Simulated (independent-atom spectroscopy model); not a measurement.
Model calculation of the refractive index n = 1 − δ + i β from Henke atomic scattering factors, independent atoms; the tables cover 30 eV to 30 keV.

The intended calculation: Mg₂SnS₄, density 3.209 g/cm³, photon energy 524.9 eV.

Q: This was typed. What does the program do?

```yaml
formula: Mg4SnS2
density: 3.209   # g/cm3
photon_energy: 524.9   # eV
```

A: It runs and returns δ = 1.325e-03, β = 6.283e-04. The atom counts were typed in reverse order, Mg₄SnS₂ for Mg₂SnS₄. The sound input gives δ = 1.389e-03 and β = 7.148e-04.
